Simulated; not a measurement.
A run. Input:

Input:
```yaml
crystal:
  lattice:
    - [-1.6070802894, 1.6070802894, 1.6070802894]
    - [1.6070802894, -1.6070802894, 1.6070802894]
    - [1.6070802894, 1.6070802894, -1.6070802894]
  atoms:
    - { symbol: Au, position: [0.0, 0.0, 0.0] }
kpoints:
  mp_grid: { grid: [18, 18, 18] }
  band_path:
    path:
      - [[0.0, 0.0, 0.0], [0.5, -0.5, 0.5], [0.0, 0.0, 0.5], [0.0, 0.0, 0.0], [0.25, 0.25, 0.25], [0.5, -0.5, 0.5]]  # Γ-H-N-Γ-P-H
      - [[0.25, 0.25, 0.25], [0.0, 0.0, 0.5]]  # P-N
    npoints: 18
basis: { xc_grid: 2 }
hamiltonian:
  xc: lda
  pseudopotentials: { kind: paw }
scf:
  n_extra_bands: 8
  convergence: { dr2_threshold: 0.0000000001 }
  occupations: { method: gaussian, width: 0.1 }
checkpoint: { write: metal.run }
output:
  forces: true
  stress: true
  eigenvalues: true
  cutoff_correction: 700 eV
  dos:
    e_range: [-15.0, 12.0]
    de: 0.05
    nscf_kmesh: { grid: [27, 27, 27] }
    projected: { site_lists: { cell: [Au] } }
```

Output (shortened):

```
Pseudopotential: Au, paw, valence charge 19
Functional definition: SPW92
Crystal: 1 atoms, lattice volume = 16.602 Å³
Basis set: ecut = 420 eV, 321 PW (Γ), exchange–correlation on 40×40×40 points (8 copies of the dense FFT grid, shifted against one another)
Bands: 18, of which v1, the nominal top of the filled ones, is band 10 counted from 1 (9 counted from 0)
Symmetry: 48 space group operations
Space group: Im-3m (ITA 229), of the structure as read, at distance tolerance 2.6e-5 Å
k-points: 195 of 5832
SCF iter   1: F=—  HF=-12864.939734 eV  |F-HF|=—  |Δ(HF+E_count)|=         —  Δρ=8.27e-3  dr2=6.83e-3  ethr=1.77e-3  ⟨swp⟩=4.8  Hψ=16715  notcnv=0  defer=35
preconditioner: auto → Kerker (q_TF=auto, 2.790 Å⁻¹)
SCF iter   2: F=—  HF=-12864.937713 eV  |F-HF|=—  |Δ(HF+E_count)|=   2.02e-3  Δρ=4.19e-3  dr2=1.61e-3  ethr=3.59e-5  ⟨swp⟩=1.0  Hψ=5070  notcnv=0  defer=107
SCF iter   3: F=—  HF=-12864.937145 eV  |F-HF|=—  |Δ(HF+E_count)|=   5.68e-4  Δρ=4.93e-4  dr2=1.49e-5  ethr=8.49e-6  ⟨swp⟩=2.2  Hψ=3799  notcnv=0  defer=107
SCF iter   4: F=—  HF=-12864.937149 eV  |F-HF|=—  |Δ(HF+E_count)|=   3.12e-6  Δρ=1.11e-4  dr2=1.67e-6  ethr=7.84e-8  ⟨swp⟩=2.0  Hψ=4760  notcnv=0  defer=107
SCF iter   5: F=—  HF=-12864.937147 eV  |F-HF|=—  |Δ(HF+E_count)|=   1.33e-6  Δρ=1.81e-5  dr2=3.67e-8  ethr=8.79e-9  ⟨swp⟩=2.0  Hψ=3753  notcnv=0  defer=107
SCF iter   6: F=—  HF=-12864.937147 eV  |F-HF|=—  |Δ(HF+E_count)|=   5.89e-9  Δρ=3.51e-6  dr2=2.35e-9  ethr=1.93e-10  ⟨swp⟩=1.1  Hψ=2962  notcnv=0  defer=107
SCF iter   7: F=-12864.937147 eV  HF=-12864.937147 eV  |F-HF|=2.00e-11  |Δ(HF+E_count)|=  5.73e-10  Δρ=5.36e-7  dr2=3.37e-11  ethr=1.00e-12  ⟨swp⟩=7.3  Hψ=15970  notcnv=0
SCF 1 converged in 7 iterations: F = -12864.937147 eV  dr2 = 3.37e-11
NSCF: frozen V_eff on 110 k-points
NSCF: frozen V_eff on 560 k-points
SCF converged after 7 iterations
Free energy (F): -12864.937147 eV
Harris-Foulkes:  -12864.937147 eV  (|F-HF|=2.00e-11)
Internal energy: -12864.936755 eV  (E = F + TS)
E sigma→0 (E₀):  -12864.936951 eV
Entropy (-TS):   -0.000393 eV (-0.393 meV/atom)
Estimated correction to a cutoff of 700 eV: -0.001416 eV
Fermi energy:    21.007984 eV
--- Per-component energies (eV) ---
  E_band       = -203.095287
  E_kinetic    = 605.620090
  E_local      = -1670.440958  (includes V_loc(G=0)·N_el)
  E_nonlocal   = 81.165308
  E_hartree    = 711.508104
  E_xc         = -227.083520
  E_vxc        = -275.499998  (∫ρ·V_xc dr)
  E_paw        = -9423.357936  (= ΣΔE_a)
  E_vpaw       = -366.956961  (= ΣTr[D̂ρ^β])
  E_aug_tail   = 0.001295  (compensation charges beyond the density's cutoff)
  E_ewald      = -2942.871855
  E_core_change = 0.522718  (= ΣΔE_core)
  E_smearing   = -0.000393  (= −TS)
  E_closure    = 0.000000  (closes the sum)
  Σ components = -12864.937147   (vs F -12864.937147, Δ=0.00e0)
  [band-id]    e_kinetic+e_local+e_nonlocal+2·e_hartree+e_vxc+e_vpaw+e_augmentation_tail = -203.095017   (vs E_band -203.095287, Δ=2.71e-4)
--- Forces (eV/Å), atoms counted from 1 ---
  atom   1  Au     0.00000000     0.00000000     0.00000000
  max |Σ_I F_I| component: 0.0 eV/Å
--- Stress (GPa, compression-positive) ---
       -0.002106       0.000000       0.000000
        0.000000      -0.002106       0.000000
        0.000000       0.000000      -0.002106
  P = ⅓ Tr σ = -0.0021 GPa (-0.021 kbar)
--- Band table (eV; the first three rows and the last of 195) ---
  k-point 0: bands = ["-84.7327", "-35.9376", "-35.9376", "-35.9376", "10.7683", "15.9652", "15.9652", "15.9652", "18.0204", "18.0204", "37.4373", "37.4373", "37.4373", "45.6489", "45.6489", "45.6489", "46.2523", "46.2523"]
  k-point 1: bands = ["-84.7322", "-35.9453", "-35.9404", "-35.9375", "10.8858", "15.9263", "15.9683", "16.0503", "17.9721", "18.0232", "37.4542", "37.4751", "37.5912", "44.0783", "44.2888", "45.2469", "46.9745", "48.0666"]
  k-point 2: bands = ["-84.7309", "-35.9674", "-35.9484", "-35.9373", "11.2291", "15.8158", "15.9735", "16.3011", "17.8541", "18.0324", "37.3118", "37.4886", "38.0409", "42.4746", "42.6833", "44.1427", "47.5752", "50.2725"]
  k-point 194: bands = ["-84.7051", "-36.1298", "-36.1298", "-36.1298", "13.9061", "13.9061", "19.2450", "19.2450", "19.2450", "27.2456", "27.2456", "27.2456", "30.9156", "37.3339", "37.3339", "45.5386", "55.1045", "55.1045"]
```

Cost: very roughly 13 core-seconds on shared cores.

The first step of the workflow began from a Materials Project structure, measured or hypothetical; the Crystallography Open Database copy checked does not list it. It is not the phase usual at ambient conditions (space group No. 225). The LDA relaxation kept the symmetry of its start. At this level the phase is mechanically unstable. Spin–orbit coupling is left out wherever it is not named.

Potentials: the later of the program's two PAW sets.

The program is a plane-wave DFT code.
